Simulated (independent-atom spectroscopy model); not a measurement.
**Microprobe k-ratios of BaH₄Br₂O₂**

Material: BaH₄Br₂O₂, density 3.7 g/cm³ (from a DFT-relaxed cell). k-ratios are calculated against notional pure-element standards by Monte Carlo with 8000 tracks; absorption is included, secondary fluorescence is not, and H to Be give no line. Absorption of lines under 1 keV comes from tables that are poor there, so their k-ratios are uncertain by tens of per cent; lines near an edge of the matrix are ill-defined too.

Beam 20 keV at normal incidence, take-off angle 40°.

```csv
line,mass share (%),k-ratio,k / mass fraction,escaping fraction,mean depth (nm)
Ba Lα,41.2,0.363,0.88,0.88,670
Br Lα,48.0,0.290,0.60,0.40,780
O Kα,9.6,0.0355,0.37,0.15,820
```

Run: 1.0 s of CPU time on 1 thread of Intel(R) Xeon(R) Processor @ 2.60GHz (shared host), peak memory 0.87 GiB. The time includes the standards where they had not yet been cached.
